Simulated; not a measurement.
K2S (anti-fluorite, Fm-3m) at seven volumes, DFT-r²SCAN with PAW potentials, scaled uniformly. One row is withheld.

```
V (Å³/atom)  P (GPa)  gap on the k-mesh (eV)
-----------  -------  ----------------------
30.807          2.34                    3.00
31.823          1.43                    2.92
32.839             ?                       ?
33.854          0.00                    2.76
34.870         -0.56                    2.68
35.886         -1.03                    2.61
36.901         -1.44                    2.54
```

Fit the shown pressures and predict the withheld one.

P = (3/2)B₀(x^(7/2) − x^(5/2))[1 + (3/4)(B′ − 4)(x − 1)] with x = (V₀/V)^(2/3). Least squares on the six rows gives V₀ = 33.855 Å³/atom, B₀ = 20.2 GPa, B′ = 4.39. At V = 32.839, x = 1.0205 and P = 0.66 GPa. The run itself gave 0.66 GPa.

Do the same for the gap.

A parabola in y = ln(V/V₀) gives E_g = 2.76 + (-2.6)y + (0)y² eV; at y = -0.0305 that is 2.84 eV. The run gave 2.83 eV.

Symmetry was held in the r²SCAN relaxation; of distortions, only those at the zone centre were tested.

Potentials: the later of the program's two PAW sets.
